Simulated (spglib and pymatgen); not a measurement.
```cif
data_O3PbZr
_chemical_formula_sum 'Zr1 Pb1 O3'
_space_group_name_H-M_alt 'Pm-3m'
_space_group_IT_number 221
_space_group_name_Hall '-P 4 2 3'
_cell_length_a 4.20893
_cell_length_b 4.20893
_cell_length_c 4.20893
_cell_angle_alpha 90.000
_cell_angle_beta 90.000
_cell_angle_gamma 90.000
loop_
_atom_site_label
_atom_site_type_symbol
_atom_site_symmetry_multiplicity
_atom_site_Wyckoff_symbol
_atom_site_fract_x
_atom_site_fract_y
_atom_site_fract_z
_atom_site_occupancy
Zr1 Zr 1 a 0.00000 0.00000 0.00000 1
Pb1 Pb 1 b 0.50000 0.50000 0.50000 1
O1 O 3 d 0.00000 0.00000 0.50000 1
```

Problem. List the strongest reflections for Ag Kα radiation (λ = 0.560885 Å).

Solution. Simulated powder pattern, Ag Kα, λ = 0.560885 Å (kinematic, ideal powder, no thermal factors, no anomalous dispersion; the 30 strongest lines at most, above 1 %, up to 2θ = 30°):

```csv
2θ (°),d (Å),I/Imax (%),hkl
7.64,4.209,12,(100)
10.81,2.976,100,(110)
13.25,2.430,13,(111)
15.32,2.104,31,(200)
17.14,1.882,7.8,(210)
18.79,1.718,49,(211)
21.73,1.488,23,(220)
23.06,1.403,4.7,(221)+(300)
24.33,1.331,23,(310)
25.53,1.269,5.8,(311)
26.69,1.215,7.9,(222)
27.80,1.167,2.2,(320)
28.87,1.125,28,(321)
```

The structure is the DFT-relaxed one (GGA, GGA+U or r2SCAN) of Materials Project entry mp-1068577. Analysis: spglib and pymatgen, 0.01 Å.
